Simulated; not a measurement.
Li$_{4}$MoO$_{5}$:
```yaml
crystal:
  lattice:
    - [-3.23170, 3.23170, 2.11987]
    - [3.23170, -3.23170, 2.11987]
    - [3.23170, 3.23170, -2.11987]
  atoms:
    - { symbol: Li, position: [0.18243, 0.59465, 0.78658] }
    - { symbol: Li, position: [0.39585, 0.18243, 0.58778] }
    - { symbol: Li, position: [0.80807, 0.39585, 0.21342] }
    - { symbol: Li, position: [0.59465, 0.80807, 0.41222] }
    - { symbol: Mo, position: [0.94851, 0.94851, 0.00000] }
    - { symbol: O, position: [0.74295, 0.10507, 0.81446] }
    - { symbol: O, position: [0.92849, 0.74295, 0.63788] }
    - { symbol: O, position: [0.29061, 0.92849, 0.18554] }
    - { symbol: O, position: [0.10507, 0.29061, 0.36212] }
    - { symbol: O, position: [0.52173, 0.52173, 0.00000] }
```

Relaxed with r²SCAN.

Problem. Give charges and volumes of the independent atoms from Bader basins, plane-wave PAW r²SCAN.

Solution. 

```
atom  Bader charge (e)  Bader volume (Å³)
----  ----------------  -----------------
Li1              +0.90                2.9
Mo5              +2.80                8.6
O6               -1.30               13.9
O10              -1.21               12.7
```

Space group I4. The first step of the workflow began from a Materials Project structure, measured or hypothetical; the Crystallography Open Database copy checked does not list it. COD files the formula under space group No. 2, so this cell is another polymorph or a model. Its standing as an ambient phase is unchecked. The cell was relaxed with r²SCAN under the symmetry of its start; whether a distortion lowers the energy is not shown. The run is not spin-polarised. No Hubbard U is applied.

Potentials: the later of the program's two PAW sets.
